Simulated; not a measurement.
RbPrSe2:
```cif
data_PrRbSe2
_chemical_formula_sum 'Rb1 Pr1 Se2'
_space_group_name_H-M_alt 'P 1'
_space_group_IT_number 1
_cell_length_a 8.36115
_cell_length_b 8.36115
_cell_length_c 8.36115
_cell_angle_alpha 30.360
_cell_angle_beta 30.360
_cell_angle_gamma 30.360
loop_
_space_group_symop_operation_xyz
  'x, y, z'
loop_
_atom_site_label
_atom_site_type_symbol
_atom_site_fract_x
_atom_site_fract_y
_atom_site_fract_z
_atom_site_occupancy
Rb1 Rb 0.00000 0.00000 0.00000 1
Pr1 Pr 0.50000 0.50000 0.50000 1
Se1 Se 0.23365 0.23365 0.23365 1
Se2 Se 0.76635 0.76635 0.76635 1
```
The run is spin-polarised, in the one order tried: ferromagnetic.

This is the r²SCAN-relaxed structure.

Q: All from r²SCAN in a plane-wave PAW code, unless another level is named. Predict the Bader charges.

A: Rb +0.80, Pr +1.82, Se -1.31 e.

Space group R-3m. The workflow started from a Materials Project entry (that database holds measured and hypothetical structures alike); the Crystallography Open Database files this formula in space group No. 166, but the cells were not matched. Whether it is the stable phase at ambient conditions was not checked. The cell was relaxed with r²SCAN under the symmetry of its start; whether a distortion lowers the energy is not shown. The final state is ferromagnetic, the only order run, not a proven ground state. The cell computed holds one magnetic atom, so no antiferromagnetic order was within reach. Caveat: open 4f shells can settle in a state that is not the lowest. Other orbital occupations within this spin state were not tried. No Hubbard U is applied. Scalar-relativistic: spin–orbit coupling is off unless named, which matters more the heavier the elements.

Potentials: the later of the program's two PAW sets.
